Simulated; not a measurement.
Values for one crystal, relaxed and computed with PBEsol (plane waves, PAW); other levels are named.

| Quantity | Value |
|---|---|
| Volume per atom | 22.50 Å³ |
| Band gap | 4.39 eV (direct) |
| Static dielectric constant ε0 (ions relaxed, cell fixed) | 6.64 (xx = yy), 6.84 (zz) |
| Zero-point energy | 25.3 meV/atom |
| Poisson's ratio | 0.28 |
| Young's modulus | 32.9 GPa |
| Debye temperature from the elastic constants | 287 K |

### Question
Which of these materials gives this?
A. Ga2O3, corundum
B. In2O3, corundum
C. GaN, zinc blende
D. NaCl, NiAs type

### Answer
D, NaCl, NiAs type

Space group P6_3/mmc (NiAs type). The workflow started from a Materials Project entry (that database holds measured and hypothetical structures alike); the Crystallography Open Database copy checked does not list it. It is not the phase usual at ambient conditions (space group No. 225). Symmetry was held in the PBEsol relaxation; phonons on a q-mesh show no instability.

Potentials: the earlier of the program's two PAW sets. The files were generated under PBE; for other functionals the program regenerates the frozen cores, and for LDA and PBEsol the local potential too.
